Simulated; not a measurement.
**Rb2LiNb2Te2O12: field gradients at two levels of theory**

Cell: a Materials Project structure (computed, not necessarily an observed phase), taken as it stands.

```
CELL_PARAMETERS angstrom
6.47631 -3.75493 0.00000
6.47631 3.75493 0.00000
-4.31794 0.00000 6.15269
ATOMIC_POSITIONS crystal
Rb 0.35509 0.35509 0.58177
Rb 0.57528 0.57528 0.22243
Li 0.73578 0.73578 0.73603
Nb 0.50263 0.00891 0.02350
Nb 0.00891 0.50263 0.02350
Te 0.01199 0.01199 0.51998
Te 0.00289 0.00289 0.00865
O 0.93475 0.93475 0.69633
O 0.31885 0.31885 0.07544
O 0.93862 0.31154 0.07368
O 0.33067 0.94203 0.69565
O 0.31154 0.93862 0.07368
O 0.94203 0.33067 0.69565
O 0.07375 0.07375 0.32034
O 0.69153 0.69153 0.94703
O 0.05620 0.69348 0.93202
O 0.68898 0.06809 0.32762
O 0.69348 0.05620 0.93202
O 0.06809 0.68898 0.32762
```

Sites (sets of like atoms) are named by element and the number of their first atom in this list.

First run. The numbers come from a DFT calculation (PBE, plane waves and PAW, scalar-relativistic, 420 eV cutoff, Γ-centred 5×5×5 k-points, Fermi–Dirac smearing 0.05 eV).

```tsv
site	atom	V_zz (10²¹ V/m²)	η
Rb1	1	1.86	0.39
Rb2	2	8.74	0.05
Li	3	0.17	0.16
Nb	4	6.35	0.54
Te6	6	9.04	0.42
Te7	7	-3.56	0.26
O8	8	14.31	0.62
O9	9	-1.30	0.19
O10	10	10.53	0.12
O11	11	11.15	0.20
O14	14	15.16	0.40
O15	15	-1.87	0.05
O16	16	10.94	0.09
O17	17	8.59	0.17
```

Second run. The same atoms and settings, except that the functional is r2SCAN, the cutoff is 500 eV and the mesh is 6×6×6.

**Question.** Given the first result, estimate the second.

**Answer.** 

```json
{"site": "Rb1", "atom": "1", "V_zz": "1.91", "η": "0.41", "change of V_zz": "+0.05"}
{"site": "Rb2", "atom": "2", "V_zz": "8.71", "η": "0.04", "change of V_zz": "-0.03"}
{"site": "Li", "atom": "3", "V_zz": "0.17", "η": "0.18", "change of V_zz": "0.00"}
{"site": "Nb", "atom": "4", "V_zz": "6.28", "η": "0.53", "change of V_zz": "-0.07"}
{"site": "Te6", "atom": "6", "V_zz": "9.55", "η": "0.39", "change of V_zz": "+0.51"}
{"site": "Te7", "atom": "7", "V_zz": "-3.57", "η": "0.34", "change of V_zz": "-0.01"}
{"site": "O8", "atom": "8", "V_zz": "14.72", "η": "0.61", "change of V_zz": "+0.41"}
{"site": "O9", "atom": "9", "V_zz": "-1.40", "η": "0.05", "change of V_zz": "-0.10"}
{"site": "O10", "atom": "10", "V_zz": "10.85", "η": "0.12", "change of V_zz": "+0.32"}
{"site": "O11", "atom": "11", "V_zz": "11.55", "η": "0.21", "change of V_zz": "+0.40"}
{"site": "O14", "atom": "14", "V_zz": "15.63", "η": "0.39", "change of V_zz": "+0.47"}
{"site": "O15", "atom": "15", "V_zz": "-1.95", "η": "0.24", "change of V_zz": "-0.08"}
{"site": "O16", "atom": "16", "V_zz": "11.28", "η": "0.07", "change of V_zz": "+0.34"}
{"site": "O17", "atom": "17", "V_zz": "8.98", "η": "0.17", "change of V_zz": "+0.39"}
```

The largest change of V_zz is on Te6, from 9.04 to 9.55. In per cent, |V_zz| changes by 0 on Rb, -1 on Nb, 0 to +6 on Te, +3 to +5 on O (all sites that start above 2). Where |V_zz| stays above 0.1, η moves most on O15, from 0.05 to 0.24.

Without spin–orbit coupling the gradients at and beside Te can be off by some per cent, at some sites by more. Semilocal functionals can leave a metal where correlation in the d or f shell opens a gap in the real compound, and that would change the values at and beside Nb. With these PAW files V_zz is typically within 2 to 3 % of all-electron values, but misses above 10 % occur on Li.
For the first run: The largest force is 0.6 eV/Å, so the atoms aren't at the calculated equilibrium and relaxing them would move these values.
For the second run: At this cell the r2SCAN pressure is -6 GPa, so with r2SCAN the cell would shrink if it were relaxed. The entry's cell may itself be off. The largest force is 0.5 eV/Å, so the atoms aren't at the calculated equilibrium and relaxing them would move these values.

Of two timed runs behind this (inputs of 19 atoms), the shorter needed 2.4 min of wall time and the longer 7.5 min, on 2 threads of Intel Xeon at 2.5 GHz (Skylake/Cascade Lake). Launch command: `dft run input.yaml --threads 2 --pin off --max-ram 5120MiB --backend cpu --events-out ev --progress --plain --runs-dir out`. The hosts were shared, so the times are rough. The program was a development build.
